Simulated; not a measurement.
With the unnamed program at the r²SCAN level (PAW), MgSe in the wurtzite structure (P6_3mc) relaxes to a = 4.223 Å, c = 6.815 Å. Mg has 4 nearest neighbours from 2.57 Å (tetrahedral); Se has 4 nearest neighbours from 2.57 Å (tetrahedral). Against the elements it lies at -1.47 eV/atom, with no fitted shifts.

The Kohn–Sham gap is 3.35 eV (direct). The valence maximum lies at Γ and the conduction minimum at Γ. The screened hybrid HSE06 puts the gap at 3.63 eV. Gap from r²SCAN with spin–orbit coupling: 3.25 eV. Electrons at the band edge weigh 0.21, 0.22, 0.22 mₑ (principal values). The hole mass is 0.21, 3.2, 3.2 mₑ (principal values).

The bulk modulus is 49.5 GPa. Bader charges are Mg +1.65, Se -1.65 e.

The first step of the workflow began from a Materials Project structure, measured or hypothetical; the Crystallography Open Database copy checked does not list it. COD files the formula under space group No. 225. Its standing as an ambient phase is unchecked. The r²SCAN relaxation kept the symmetry of its start; whether a distortion lowers the energy is not shown. The references are the lowest solids computed at this level, not always the standard phases. Scalar-relativistic: spin–orbit coupling is off unless named, which matters more the heavier the elements.

Potentials: the earlier of the program's two PAW sets. The files were generated under PBE; for other functionals the program regenerates the frozen cores, and for LDA and PBEsol the local potential too.
